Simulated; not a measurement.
**How far is this CuO from the hull?**

Theory: DFT PBE, scalar-relativistic, plane waves, PAW. Settings: cutoff 420 eV, Γ-centred meshes spaced at most about 0.3 Å⁻¹, and about 0.25 Å⁻¹ or finer for metals (2π included), Gaussian smearing. No spin polarisation.

Energies over the elements count from the elements' standard structures at the same level (O₂ as a molecule), with no fitted energy shifts.

All energies are static (0 K, no zero-point motion). In such compounds of Cu a zero gap at this level may well be an artefact, since no Hubbard U is applied.

The competitors are the elements and 7 reference phases of this chemical system (from databases or known types: Cu2O, Cu3O, Cu3O4, Cu4O3, Cu8O, CuO, CuO2), relaxed at the same level; other known phases may be missing.

The candidate was reached from: CuS type, changed on relaxing. The sheet is periodic along a and b; c holds vacuum.

```yaml
crystal:
  periodic: [true, true, false]
  lattice:
    - [3.86103, 0.00000, 0.00000]
    - [0.00000, 3.86169, 0.00000]
    - [0.00000, 0.00000, 28.99365]
  atoms:
    - { symbol: Cu, position: [0.50000, 0.77199, 0.30186] }
    - { symbol: Cu, position: [0.00000, 0.27199, 0.28448] }
    - { symbol: O, position: [0.00000, 0.77199, 0.29316] }
    - { symbol: O, position: [0.50000, 0.27199, 0.29317] }
```

Question: Is it stable, and against what?

Answer: Not the lowest form: another structure of the same formula lies lower. Its formation energy is -0.407 eV/atom. The lowest competing phase at this composition is this:

```csv
phase,space group,source,share of atoms,ΔE_f (eV/atom)
CuO,Cccm (No. 66),Materials Project,1.0000,-0.570
```

The candidate lies 163 meV/atom above this phase. The rivals are bulk phases, so the margin includes the cost of making a free sheet. Whether it is a true minimum wasn't tested by phonons.
